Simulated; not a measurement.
hypothetical SiC (space group Pnma)

```xyz
8
Lattice="5.8141 0.0000 0.0000 0.0000 3.1251 0.0000 0.0000 0.0000 5.1891" Properties=species:S:1:pos:R:3 pbc="T T T"
Si     0.9266     0.7813     2.0969
Si     1.9805     2.3439     4.6915
Si     4.8876     2.3439     3.0921
Si     3.8336     0.7813     0.4976
C      4.7944     0.7813     2.0553
C      3.9268     2.3439     4.6499
C      1.0197     2.3439     3.1337
C      1.8874     0.7813     0.5392
```

This relaxed cell (volume V₀) is scaled evenly in all directions, its shape held. The atoms relax within the cell's symmetry.

The numbers are results of PBEsol (plane waves to 420 eV, PAW, scalar-relativistic), not measurements. k mesh 6×11×7 (Γ-centred), Fermi-Dirac smearing 0.05 eV. E stands for the smeared free energy. Compression counts positive. With the shape held, the modulus is that of even scaling; a crystal free to change shape is softer. SiC was placed on the given prototype; in this space group it isn't among the measured cells at hand, so it is a hypothetical phase, unless it forms under other conditions; the measured ambient cells at hand have space group No. 186 or 216. SiC was relaxed with its symmetry unable to fall. The zero of ΔE is the relaxed starting cell.

```
V (Å³/atom)  ΔE (meV/atom)
-----------  -------------
10.607                78.9
10.902                42.6
11.196                18.2
11.491                 4.4
11.786                 0.0
12.080                 4.0
12.375            withheld
12.670                33.5
12.964                57.3
```

Problem. Fit a third-order Birch-Murnaghan form (E₀, V₀, B₀, B₀′ free) to the given rows and predict ΔE at V = 12.375.

Solution. Least squares on the 8 given rows: ΔE = E₀ + (9V₀B₀/16)·y²·[2 + (B₀′ − 4)y], y = (V₀/V)^(2/3) − 1, with V₀ = 11.787 Å³/atom, B₀ = 181.5 GPa (160.2 GPa = 1 eV/Å³; the term in eV is multiplied by 1000), B₀′ = 3.71, E₀ = 0.02 meV/atom; root-mean-square residual 0.03 meV/atom. At 12.375 the fit gives 15.4 meV/atom; the calculation gives 15.5 meV/atom, so the interpolation is off by -0.1 (-0.6 %). For the pressure the fit gives -8.1 GPa against the computed -8.1 GPa.

(Under strain, the slope of the energy per volume gives the stress and its curvature an elastic modulus.)
